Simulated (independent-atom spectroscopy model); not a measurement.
**Angle-resolved photoemission from 0.43 nm Fe on GaAs**

Calculated: angle-resolved photoelectron peak ratio of a uniform film on a substrate, with effective attenuation lengths from TPP-2M inelastic mean free paths (nominal band gaps) corrected for elastic scattering by the single-scattering albedo, Dirac-Hartree-Slater cross sections, magic-angle geometry in the dipole approximation. Angles are from the surface normal. Film Fe (7.56 g/cm³) on GaAs (5.32 g/cm³), photon energy 1486.7 eV, peaks Fe 2p3/2 (film) and Ga 2p3/2 (substrate).

Attenuation lengths: 1.06 nm for the film peak in the film, 0.588 nm for the substrate peak in the film and 0.826 nm in the substrate.

The ratio is R = R∞·[1 − exp(−d/(L_f cos θ))]/exp(−d/(L_s cos θ)), with L_f and L_s the first two lengths and R∞ = 2.335 the ratio of the bulk signals, which holds the third.

```
emission angle (°)  film/substrate ratio
                 0                  1.61
                10                  1.65
                20                  1.78
                30                  2.03
                40                  2.49
                45                  2.86
                50                  3.40
                55                  4.22
```
